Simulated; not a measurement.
The end point of a relaxation of Ru. Method: r2SCAN (plane waves to 500 eV, PAW, scalar-relativistic).

```cif
data_Ru2
_chemical_formula_sum 'Ru2'
_space_group_name_H-M_alt 'P 1'
_space_group_IT_number 1
_cell_length_a 2.70581
_cell_length_b 2.70581
_cell_length_c 4.26228
_cell_angle_alpha 90.000
_cell_angle_beta 90.000
_cell_angle_gamma 120.000
loop_
_space_group_symop_operation_xyz
  'x, y, z'
loop_
_atom_site_label
_atom_site_type_symbol
_atom_site_fract_x
_atom_site_fract_y
_atom_site_fract_z
_atom_site_occupancy
Ru1 Ru 0.33333 0.66667 0.25000 1
Ru2 Ru 0.66667 0.33333 0.75000 1
```

### Question
Determine the symmetry and give the standard cell with its independent sites.

### Answer
Space group P6₃/mmc (No. 194); a = 2.7058 Å, b = 2.7058 Å, c = 4.2623 Å, α = 90.00°, β = 90.00°, γ = 120.00°

```csv
atom,site,symmetry,x,y,z
Ru,2c,-6m2,0.3333,0.6667,0.2500
```

This is the hcp (Mg type).

### Question
Give the shortest distances between elements (the closest pairs, up to four, under 3.6 Å).

### Answer
Ru–Ru 2.64 Å.

| Item | Value |
|---|---|
| Volume per atom | 13.51 Å³ |
| Band gap | zero (metallic) |
| Density of states at the Fermi level | about 0.77 states/eV/atom (0.05 eV Fermi–Dirac broadening, 20×20×11 k-mesh) |

No spin polarisation in the result.

The run could not lose the symmetry of its start.
